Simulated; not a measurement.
H4BrN:
Space group P4/nmm, origin choice 1 (No. 129); a = 5.692 Å, b = 5.692 Å, c = 4.054 Å, α = 90.00°, β = 90.00°, γ = 90.00°

```csv
atom,site,symmetry,x,y,z
H,8i,.m.,0.1482,0.0000,0.1466
Br,2c,4mm,0.5000,0.0000,0.4687
N,2a,-4m2,0.0000,0.0000,0.0000
```

Relaxed at zero pressure with the unnamed program at the r²SCAN+D4 level (PAW).

### Question
The volume is lowered by 9 % and shape and atoms relax at that volume. What pressure results, and how do the axes share the change?

### Answer
2.1 GPa; a -2.8 %, b -2.8 %, c -3.7 %; the energy rises by 6 meV/atom.

### Question
The gap sampled on the k-mesh is 4.93 eV before. And after?

### Answer
5.22 eV.

### Question
Give the new structure.

### Answer

Space group P4/nmm, origin choice 1 (No. 129); a = 5.533 Å, b = 5.533 Å, c = 3.905 Å, α = 90.00°, β = 90.00°, γ = 90.00°

```
atom  site  symmetry       x       y       z
----  ----  --------  ------  ------  ------
H       8i       .m.  0.1522  0.0000  0.1523
Br      2c       4mm  0.5000  0.0000  0.4941
N       2a      -4m2  0.0000  0.0000  0.0000
```

The phase is kept; no other phase was compared at this pressure.

The workflow started from a Materials Project entry (that database holds measured and hypothetical structures alike); the Crystallography Open Database files this formula in space group No. 129, but the cells were not matched. Its standing as an ambient phase is unchecked. The cell was relaxed with r²SCAN+D4 under the symmetry of its start; phonons on a q-mesh show no instability. Scalar-relativistic: spin–orbit coupling is off unless named, which matters more the heavier the elements.

Potentials: the later of the program's two PAW sets.
